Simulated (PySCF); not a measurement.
A molecule has these computed properties:

```
Property                                                                                                  Result
----------------------------------------------------------------------------------------------------  ----------
highest occupied level (PBE/def2-TZVPD, PySCF; gas phase, geometry PBE0-D3(BJ)/def2-TZVPD)              -7.79 eV
mean static polarisability (CAM-B3LYP/def2-TZVPD, PySCF; gas phase, geometry PBE0-D3(BJ)/def2-TZVPD)  38.0 bohr³
orbital gap (CAM-B3LYP/def2-TZVPD, PySCF; gas phase, geometry PBE0-D3(BJ)/def2-TZVPD)                   10.43 eV
dipole moment (CAM-B3LYP/def2-TZVPD, PySCF; gas phase, geometry PBE0-D3(BJ)/def2-TZVPD)                   0.39 D
dipole moment (PBE/def2-TZVPD, PySCF; gas phase, geometry PBE0-D3(BJ)/def2-TZVPD)                         0.17 D
highest occupied level (CAM-B3LYP/def2-TZVPD, PySCF; gas phase, geometry PBE0-D3(BJ)/def2-TZVPD)       -10.33 eV
orbital gap (PBE/def2-TZVPD, PySCF; gas phase, geometry PBE0-D3(BJ)/def2-TZVPD)                          6.26 eV
mean static polarisability (PBE/def2-TZVPD, PySCF; gas phase, geometry PBE0-D3(BJ)/def2-TZVPD)        40.1 bohr³
```

Q: Identify it.
A. HBeBr (SMILES [BeH][Br])
B. HBeIO (SMILES [OH][Be][I])
C. BrSn+ (SMILES [Br][Sn+])
D. HBrSn (SMILES [Br][SnH])

A: A, HBeBr (SMILES [BeH][Br]). The others differ: BrSn+ (SMILES [Br][Sn+]) has orbital gap 3.62 eV (PBE/def2-TZVPD, PySCF; gas phase, geometry B3LYP-D3(BJ)/def2-TZVP) and highest occupied level -13.24 eV (PBE/def2-TZVPD, PySCF; gas phase, geometry B3LYP-D3(BJ)/def2-TZVP); HBrSn (SMILES [Br][SnH]) has dipole moment 2.82 D (CAM-B3LYP/def2-TZVPD, PySCF; gas phase, geometry PBE0-D3(BJ)/def2-TZVP) and mean static polarisability 67.7 bohr³ (CAM-B3LYP/def2-TZVPD, PySCF; gas phase, geometry PBE0-D3(BJ)/def2-TZVP); HBeIO (SMILES [OH][Be][I]) has orbital gap 5.36 eV (PBE/def2-TZVPD, PySCF; gas phase, geometry r2SCAN-D4/def2-TZVP) and highest occupied level -6.72 eV (PBE/def2-TZVPD, PySCF; gas phase, geometry r2SCAN-D4/def2-TZVP).
